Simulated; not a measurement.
ZrO2 (I4_1/amd), random displacements

These are results of an electronic-structure code, DFT LDA, scalar-relativistic, plane waves, PAW, not measurements. The runs took a 420 eV cutoff, a Γ-centred 8×8×8 mesh and Gaussian smearing (0.05 eV). No spin polarisation. Energies are free energies at this smearing, counted from the undisturbed cell; pressure is positive in compression.

Zero of the scan (relaxed at this level; this form isn't the usual structure):

```
Zr O
1.0
    -1.98536    1.98536    5.28984
     1.98536   -1.98536    5.28984
     1.98536    1.98536   -5.28984
Zr O
2 4
Direct
  0.00000 0.00000 0.00000
  0.75000 0.25000 0.50000
  0.79863 0.79863 0.00000
  0.20137 0.20137 0.00000
  0.95137 0.45137 0.50000
  0.54863 0.04863 0.50000
```

The atoms are displaced (Å, in the unstrained cell):

| atom | ux | uy | uz |
| --- | --- | --- | --- |
| Zr1 | -0.192 | 0.344 | 0.280 |
| Zr2 | 0.167 | -0.154 | -0.112 |
| O3 | -0.050 | -0.175 | -0.099 |
| O4 | -0.037 | 0.068 | -0.164 |
| O5 | -0.107 | 0.055 | 0.085 |
| O6 | 0.219 | -0.138 | 0.010 |

Strain (Voigt, engineering shear): (0.0208, 0.0201, -0.0152, -0.0024, -0.0227, 0.0552).

(1) What are the energy change, the stress and the forces?

Answers

(1) ΔE = 926.0 meV/atom; stress (xx, yy, zz, yz, xz, xy; compression positive) (-5.54, 49.57, 41.46, 9.18, 11.54, 10.45) GPa; gap on the mesh 3.82 eV.
```
atom Fx (eV/Å) Fy Fz
 Zr1      -3.14  -13.48  -17.34
 Zr2      -0.99    4.23    6.53
  O3       1.18    0.26   -0.28
  O4       0.31   -4.53   10.43
  O5       0.18    0.21   -0.51
  O6       2.47   13.31    1.17
```

Cost: 1 run of about 0.85 core-minutes, on Intel Xeon Platinum 8375C (Ice Lake) (shared hosts).